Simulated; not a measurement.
CeO₂:
```
CeO2
1.0
    0.00000     2.73208     2.73208
    2.73208     0.00000     2.73208
    2.73208     2.73208     0.00000
Ce O
1 2
Direct
  0.00000   0.00000   0.00000
  0.25000   0.25000   0.25000
  0.75000   0.75000   0.75000
```

Tensor components refer to the Cartesian frame of this cell.

Q: Give the high-frequency dielectric tensor and the Born effective charge tensors of the independent atoms from DFPT, plane-wave PAW PBE.

A: 
ε∞:
```
7.86  0.00  0.00
0.00  7.86  0.00
0.00  0.00  7.86
```
Z* of atom 1 (Ce), rows: field, columns: displacement, in e:
```
5.75  0.00  0.00
0.00  5.75  0.00
0.00  0.00  5.75
```
Z* of atom 2 (O), rows: field, columns: displacement, in e:
```
-2.88   0.00   0.00
 0.00  -2.88   0.00
 0.00   0.00  -2.88
```

Static charges for comparison (Bader): Ce1 +2.30, O2 -1.15 e. Born charges measure polarisation by displacement and can exceed these by far.

Space group Fm-3m (fluorite). The cell was relaxed with PBE under the symmetry of its start; phonons on a q-mesh show no instability. The workflow began spin-polarised and lost its moments. The 4f shell is in the valence. No Hubbard U is applied. Scalar-relativistic: spin–orbit coupling is off unless named, which matters more the heavier the elements.

Potentials: the later of the program's two PAW sets.
